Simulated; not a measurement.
Here is the system:

InP:
Space group P6₃/mmc (No. 194); a = b = 3.855 Å, c = 6.552 Å, α = β = 90.00°, γ = 120.00°

| atom | site | symmetry | x | y | z |
|---|---|---|---|---|---|
| In | 2a | -3m. | 0.0000 | 0.0000 | 0.0000 |
| P | 2c | -6m2 | 0.3333 | 0.6667 | 0.2500 |

This is the r²SCAN-relaxed structure.

Task: All from DFT-r²SCAN with PAW potentials, unless another level is named. Predict the electronic character.

Result: metallic (no gap).

Task: Give the formation energy from the elements (no fitted shifts).

Result: -0.038 eV/atom.

Task: Give the density of states at the Fermi level.

Result: 0.31 states/eV per atom (mean over ±0.08 eV).

Space group P6_3/mmc (NiAs type). The start of the workflow was typed in or built on a structure type; neither database checked (COD, Materials Project) lists it. It is not the phase usual at ambient conditions (space group No. 216). The cell was relaxed with r²SCAN under the symmetry of its start; its stability against distortions is not shown here. The references are the lowest solids computed at this level, not always the standard phases. Spin–orbit coupling is left out wherever it is not named.

Potentials: the earlier of the program's two PAW sets. The files were generated under PBE; for other functionals the program regenerates the frozen cores, and for LDA and PBEsol the local potential too.
